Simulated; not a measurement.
Here is the system:

SiS$_{2}$:
```yaml
crystal:
  lattice:
    - [-3.19617, 5.55626, 2.79629]
    - [3.19617, -5.55626, 2.79629]
    - [3.19617, 5.55626, -2.79629]
  atoms:
    - { symbol: Si, position: [0.75000, 0.75000, 0.00000] }
    - { symbol: Si, position: [0.25000, 0.25000, 0.00000] }
    - { symbol: S, position: [0.89630, 0.81918, 0.71548] }
    - { symbol: S, position: [0.10370, 0.18082, 0.28452] }
    - { symbol: S, position: [0.60370, 0.31918, 0.92289] }
    - { symbol: S, position: [0.39630, 0.68082, 0.07711] }
```

This is the PBE-relaxed structure. Tensor components refer to the Cartesian frame of this cell.

**Question.** All from plane-wave PAW PBE, unless another level is named. Estimate the band gap.

**Answer.** 3.09 eV (indirect).

**Question.** Next, the smallest direct gap on the standard path?

**Answer.** 3.42 eV.

**Question.** And the valence-band maximum?

**Answer.** off the standard path, at k = (0.271, -0.271, -0.281).

Space group Ibam. Symmetry was held in the PBE relaxation. The volume lies over 15 % above that of the usual cell of this phase: another minimum, or an error of the functional. A crystal of weakly bound chains computed without a dispersion correction: the cell and the soft elastic constants depend strongly on that.

Potentials: the earlier of the program's two PAW sets.
